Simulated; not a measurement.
## Property card for SnSb

SnSb:
```xyz
2
Lattice="0.0000 3.0677 3.0677 3.0677 0.0000 3.0677 3.0677 3.0677 0.0000" Properties=species:S:1:pos:R:3 pbc="T T T"
Sn     0.0000     0.0000     0.0000
Sb     3.0677     3.0677     3.0677
```

Space group Fm-3m (No. 225), rock salt; conventional cell a = b = c = 6.1354 Å, α = β = γ = 90.00°.

Method: DFT-r²SCAN with PAW potentials. The cell and atoms are relaxed at this level. Other levels are named where they apply.

**Cell and energy**

```json
{
 "volume_per_atom": "28.87 Å³",
 "density": "6.92 g/cm³",
 "Formation energy from the elements (no fitted shifts)": "0.024 eV/atom"
}
```

**Electronic structure**

```json
{
  "electronic_character": "metallic (no gap)",
  "Density of states at the Fermi level": "0.36 states/eV per atom (mean over ±0.08 eV)",
  "Gap with spin–orbit coupling": "none (metallic)"
}
```

**Mechanics**

```json
{
 "Bulk modulus (Birch–Murnaghan fit)": "58.0 GPa",
 "Pressure derivative B′": "4.9",
 "Elastic constants (relaxed ions, GPa)": "C11 = 134, C12 = 19.4, C44 = 20.4",
 "mechanical_stability": "stable (all eigenvalues of C positive)",
 "hill_bulk_and_shear_moduli": "57.6 and 31.3 GPa",
 "Young's modulus": "79.6 GPa",
 "Poisson's ratio": "0.27",
 "debye_temperature_from_the_elastic_constants": "230 K"
}
```

**Phonons**

```json
{
 "highest_zone_centre_frequency": "8.0 meV",
 "zone_centre_stability": "no imaginary mode at Γ"
}
```

**Charges**

```json
{
  "bader_charges": "Sn +0.38, Sb -0.38 e"
}
```

The workflow started from an entry of the Crystallography Open Database (COD), which files this formula under 2 space groups. The measured cell of that entry is slightly rhombohedral (a = 6.124 Å, α = 89.38°), whereas all values here are for the undistorted cubic rock-salt cell. Whether it is the stable phase at ambient conditions was not checked. Symmetry was held in the r²SCAN relaxation. As this level gives no gap, shear constants depend on the k-mesh and smearing (Fermi–Dirac, 0.1 eV here). As this level gives no gap, phonon frequencies hold no LO–TO term and depend on the k-mesh and smearing (Fermi–Dirac, 0.1 eV here). The references are the lowest solids computed at this level, not always the standard phases. Scalar-relativistic: spin–orbit coupling is off unless named, which matters more the heavier the elements.

Potentials: the later of the program's two PAW sets.
